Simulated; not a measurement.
CaF2:
Space group Pmc2₁ (No. 26); a = 3.473 Å, b = 4.127 Å, c = 5.897 Å, α = β = γ = 90.00°

```csv
atom,site,symmetry,x,y,z
Ca,2a,m..,0.0000,0.1444,0.7023
F,2b,m..,0.5000,0.0898,0.9798
F,2a,m..,0.0000,0.3671,0.3510
```

Relaxed at zero pressure with plane-wave PAW r²SCAN.

Question: The volume is raised by 6 % and shape and atoms relax at that volume. What pressure results, and how do the axes share the change?

Answer: -3.8 GPa; a 2.8 %, b 1.5 %, c 1.6 %; the energy rises by 11 meV/atom.

Question: The gap sampled on the k-mesh is 7.08 eV before. And after?

Answer: 6.94 eV.

Question: Give the new structure.

Answer: 
Space group Pmc2₁ (No. 26); a = 3.569 Å, b = 4.190 Å, c = 5.992 Å, α = 90.00°, β = 90.00°, γ = 90.00°

| atom | site | symmetry | x | y | z |
|---|---|---|---|---|---|
| Ca | 2a | m.. | 0.0000 | 0.1432 | 0.7028 |
| F | 2b | m.. | 0.5000 | 0.0814 | 0.9783 |
| F | 2a | m.. | 0.0000 | 0.3679 | 0.3520 |

The phase is kept; no other phase was compared at this pressure.

Space group Pmc2_1. The first step of the workflow began from a Materials Project structure, measured or hypothetical; the Crystallography Open Database copy checked does not list it. It is not the phase usual at ambient conditions (space group No. 225). Symmetry was held in the r²SCAN relaxation; whether a distortion lowers the energy is not shown.

Potentials: the earlier of the program's two PAW sets. The files were generated under PBE; for other functionals the program regenerates the frozen cores, and for LDA and PBEsol the local potential too.
